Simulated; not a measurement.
# MoSi2-type CmSi₂

Computed with an electronic-structure code (plane waves, PAW, 420 eV cutoff): PBE+U (U_eff = 4 eV on Cm 5f), scalar-relativistic, collinear spin, Γ-centred 12×12×12 mesh, 0.05 eV Gaussian smearing. The datasets are the program's generated set soft_2.

```cif
data_structure
_symmetry_space_group_name_H-M 'P 1'
_symmetry_Int_Tables_number 1
_cell_length_a 5.6710
_cell_length_b 5.6710
_cell_length_c 5.6710
_cell_angle_alpha 145.019
_cell_angle_beta 145.019
_cell_angle_gamma 50.307
_cell_volume 59.65
loop_
_atom_site_label
_atom_site_type_symbol
_atom_site_fract_x
_atom_site_fract_y
_atom_site_fract_z
_atom_site_occupancy
Cm1 Cm 0.00000 0.00000 0.00000 1
Si1 Si 0.29471 0.29471 0.00000 1
Si2 Si 0.70529 0.70529 0.00000 1
```

The start was a prototype's sites filled with these elements. The Crystallography Open Database lists the compound in space group I41/amd, so this is a trial structure.

The geometry is fixed. Moments are started on Cm in several ways. q is the propagation vector of an order in a doubled cell, in units of this cell's reciprocal vectors; doubled cells take an equivalent mesh or are counted from a ferromagnetic run in the same cell, unless said otherwise. Energies count from the first row, the state in which the cell was relaxed.

The starts:
- ferromagnetic
- no spin polarisation
- antiparallel, q = (0, 0, 1/2)
- antiparallel, q = (0, 1/2, 0)
- antiparallel, q = (1/2, 1/2, 1/2)

Problem. Which start ends lowest?

Solution. Lowest: ferromagnetic.

| start | largest typed moment (μB) | ΔE (meV/atom) | gap on the mesh (eV) | P (GPa) | final spin moments (μB) |
| --- | --- | --- | --- | --- | --- |
| ferromagnetic | 7.73* | 0.0 | metal | -0.1 | Cm 7.05 |
| no spin polarisation | 0.00 | 2045.0 | metal | -1.0 | none |
| antiparallel, q = (0, 0, 1/2) | 7.00* | 36.5 | metal | -0.4 | Cm 6.88, -6.88 |
| antiparallel, q = (0, 1/2, 0) | 7.00* | 20.2 | metal | -0.1 | Cm 6.98, -6.98 |
| antiparallel, q = (1/2, 1/2, 1/2) | 7.00* | 2.5 | metal | -0.2 | Cm 7.05, -7.05 |

A star marks runs that didn't start from the typed moments alone: they went on from the state of an earlier run.

The next distinct energy lies only 2.5 meV/atom above the lowest at one geometry; relaxing each state, or a finer mesh, could change the order.

The program noted a lower state or an instability beside: antiparallel, q = (0, 0, 1/2); antiparallel, q = (0, 1/2, 0); antiparallel, q = (1/2, 1/2, 1/2). The lower rows of the table may be what it saw.

The row without spin polarisation prices the pairing of the open shell's electrons, in one of several fillings that the shell can take under U, not a magnetic ordering energy.

Only orders that fit these small cells were tried, so the real crystal's order may be another.

No spin–orbit coupling, a notable omission for heavy elements. Site moments are of spin, integrated over atomic spheres. A displaced or strained copy of the relaxed cell lay 0.8 meV/atom lower, so on this mesh the structure isn't a minimum; in a metal a finer mesh can change so small a difference.

The state of the open shells isn't shown to be the lowest.

Run times: 8 of the runs behind this (inputs of 3 to 6 atoms) needed 15 to 71 s of wall time each (median 40 s), on 2 threads (processor not recorded). Among them: PBE+U single point (6 runs, 3 to 6 atoms), 15 to 71 s each; PBE+U fixed-volume relaxation (3 atoms), 39 s. The times give a sense of scale, and aren't a controlled comparison. The program was a development build.
